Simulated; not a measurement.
Input:

Co3C:
```xyz
4
Lattice="0.0000 2.6267 2.6267 2.6267 0.0000 2.6267 2.6267 2.6267 0.0000" Properties=species:S:1:pos:R:3 pbc="T T T"
C      0.0000     0.0000     0.0000
Co     2.6267     2.6267     2.6267
Co     1.3133     1.3133     1.3133
Co     3.9400     3.9400     3.9400
```
Starting moments (μB, in the order of the atoms C Co Co Co): 0.1 1.5 1.3 1.3.

This is the PBEsol-relaxed structure.

All from plane-wave PAW PBEsol, unless another level is named. Predict the electronic character.

metallic (no gap).

What about the formation energy from the elements (no fitted shifts)?

0.89 eV/atom.

Predict the density of states at the Fermi level.

0.96 states/eV per atom (mean over ±0.08 eV).

Space group Fm-3m. A made-up cell: these elements were put on the sites of a structure type; neither database checked (COD, Materials Project) lists it. Its standing as an ambient phase is unchecked. Symmetry was held in the PBEsol relaxation; whether a distortion lowers the energy is not shown. Spin order of the final state: ferromagnetic, chosen from 3 collinear starts compared on coarse meshes (ties went to the first, and starts can fall back to one state), not a proven ground state. The references are the lowest solids computed at this level, not always the standard phases.

Potentials: the earlier of the program's two PAW sets. The files were generated under PBE; for other functionals the program regenerates the frozen cores, and for LDA and PBEsol the local potential too.
